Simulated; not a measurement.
Ca2RuO4:
```
Ca2RuO4
1.0
    6.21457    -2.61477     0.00000
    6.21457     2.61477     0.00000
    0.00000     0.00000     5.23120
Ca Ru O
4 2 8
Cartesian
  8.12405   0.00000   0.00000
  4.30509   0.00000   0.00000
 10.51966   0.00000   2.61560
  1.90948   0.00000   2.61560
  0.00000   0.00000   0.00000
  6.21457   0.00000   2.61560
  4.15299   0.00000   2.61560
  8.27615   0.00000   2.61560
  2.06158   0.00000   0.00000
 10.36756   0.00000   0.00000
  6.21457   1.65132   3.57950
  6.21457  -1.65132   1.65169
  6.21457   0.96345   0.96390
  6.21457  -0.96345   4.26729
```
The run is spin-polarised.

This is the PBEsol-relaxed structure.

Task: All from PBEsol (plane waves, PAW), unless another level is named. Predict the magnetic order.

Result: ferromagnetic.

Space group Cmce. The first step of the workflow began from a Materials Project structure, measured or hypothetical; the Crystallography Open Database copy checked does not list it. COD files the formula under space group No. 61, so this cell is another polymorph or a model. Its standing as an ambient phase is unchecked. Symmetry was held in the PBEsol relaxation; its stability against distortions is not shown here. Magnetic state: ferromagnetic, chosen from 2 collinear starts compared on coarse meshes (ties went to the first, and starts can fall back to one state), not a proven ground state. No Hubbard U is applied.

Potentials: the later of the program's two PAW sets.
